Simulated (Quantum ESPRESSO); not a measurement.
Field gradients of RbCaCl$_{3}$ from a PBE PAW density (pw.x of a modified build of Quantum ESPRESSO, JTH datasets) with the all-electron reconstruction of Petrilli and co-workers, 25 Ha, k-mesh 4×4×4 through Γ:

```
CaRbCl3
1.0
    3.83922    -3.83929     0.00000
    3.83922     3.83929     0.00000
   -0.00111     0.00000     5.42888
Rb Ca Cl
1 1 3
Direct
  0.00322   0.00322   0.00517
  0.50149   0.50149   0.51334
  0.00133   0.50245   0.51569
  0.50245   0.00133   0.51569
  0.49941   0.49941   0.01373
```
The geometry is a computed Materials Project entry, not a measured one. It is RbCaCl3 in Cm; whether this form has been observed was not checked. Stability against distortions was not tested.

Vzz is the sum of three terms, each taken along its main axis: the smooth valence density, the ions (nucleus and frozen core) with the augmentation charges of all other spheres, and the all-electron minus smooth density in the atom's own sphere. The split hangs on the datasets.  Cores are frozen. Against all-electron runs on small test molecules, this scheme's |Vzz| missed by −3 to −9 % on Cl.

```
site              smooth valence density  ions and other spheres  own sphere  Vzz (a.u.)
----------------  ----------------------  ----------------------  ----------  ----------
Cl1 (atoms 3, 4)                  -0.222                   0.241  (withheld)  (withheld)
Cl2 (atom 5)                      -0.223                   0.241  (withheld)  (withheld)
```

Q: What belongs in the gaps?

A: 
- Cl1 (atoms 3, 4), own sphere: 0.366
- Cl1 (atoms 3, 4), Vzz (a.u.): 0.384
- Cl2 (atom 5), own sphere: 0.366
- Cl2 (atom 5), Vzz (a.u.): 0.384
